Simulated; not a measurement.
The relaxed structure here is a generated cell of Pd: the first start was made by placing the elements on the sites of a structure type, and the end was not matched to a known phase here, so it may be hypothetical. Known forms of Pd include space group No. 225.

A relaxed structure of Pd. Space group R-3m (No. 166), AFLOW prototype A_hR3_166_ac (C19, as in Sm). The numbers are results of PBEsol (plane waves to 420 eV, PAW, scalar-relativistic), not measurements.

```cif
data_Pd9
_chemical_formula_sum 'Pd9'
_space_group_name_H-M_alt 'R-3m :H'
_space_group_IT_number 166
_space_group_name_Hall '-R 3 2"'
_cell_length_a 2.73163
_cell_length_b 2.73163
_cell_length_c 20.32144
_cell_angle_alpha 90.000
_cell_angle_beta 90.000
_cell_angle_gamma 120.000
loop_
_atom_site_label
_atom_site_type_symbol
_atom_site_symmetry_multiplicity
_atom_site_Wyckoff_symbol
_atom_site_fract_x
_atom_site_fract_y
_atom_site_fract_z
_atom_site_occupancy
Pd1 Pd 3 a 0.00000 0.00000 0.00000 1
Pd2 Pd 6 c 0.00000 0.00000 0.22245 1
```
(The calculation used a cell of 3 atoms; values per cell refer to that cell.)

```yaml
volume_per_atom: 14.59 Å³
band_gap: no gap (metallic)
Density of states at the Fermi level: about 2.5 states/eV/atom (0.05 eV Fermi–Dirac broadening, 20×20×20 k-mesh)
shortest_distances: Pd–Pd 2.73 Å
k-mesh: 20×20×20
```

No spin polarisation in the result. A magnetic state may lie lower.

The run could not lose the symmetry of its start: the end is stationary, and may be a saddle point rather than a minimum.
